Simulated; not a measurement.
ZnO (rock salt, Fm-3m), PBEsol (plane waves, PAW): ε∞ = 5.43, cell volume 19.40 Å³. Infrared-active transverse modes:

```json
[
 {"ω_TO (cm⁻¹)": "234.0", "oscillator strength S_xx (e²/amu)": "0.4500"}
]
```

### Question
Compute the static dielectric constant.

### Answer
Each mode adds (4.921e7/V) S/ω²: 20.85. So ε0 = 26.3.

### Question
What LO frequency does the Lyddane–Sachs–Teller relation give?

### Answer
ω_LO = ω_TO √(ε0/ε∞) = 515 cm⁻¹.

This is a known high-pressure phase of the composition, computed here at zero pressure and temperature. The PBEsol relaxation kept the symmetry of its start; phonons on a q-mesh show no instability.

Potentials: the earlier of the program's two PAW sets. The files were generated under PBE; for other functionals the program regenerates the frozen cores, and for LDA and PBEsol the local potential too.
